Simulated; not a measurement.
KHgAs in space group P6_3/mmc (No. 194; K on 2a, Hg on 2d, As on 2c) is relaxed with the unnamed program at the r²SCAN level (PAW). What lattice parameters of the conventional cell result?

a = 4.557 Å, c = 9.961 Å.

Is it a metal or does it have a gap at this level?

No gap at this level.

The first step of the workflow began from a Materials Project structure, measured or hypothetical; the Crystallography Open Database files this formula in space group No. 194, but the cells were not matched. Whether it is the stable phase at ambient conditions was not checked. The r²SCAN relaxation kept the symmetry of its start; its stability against distortions is not shown here. A small band overlap can be real or an error of a semilocal functional. Spin–orbit coupling is left out wherever it is not named.

Potentials: the later of the program's two PAW sets.
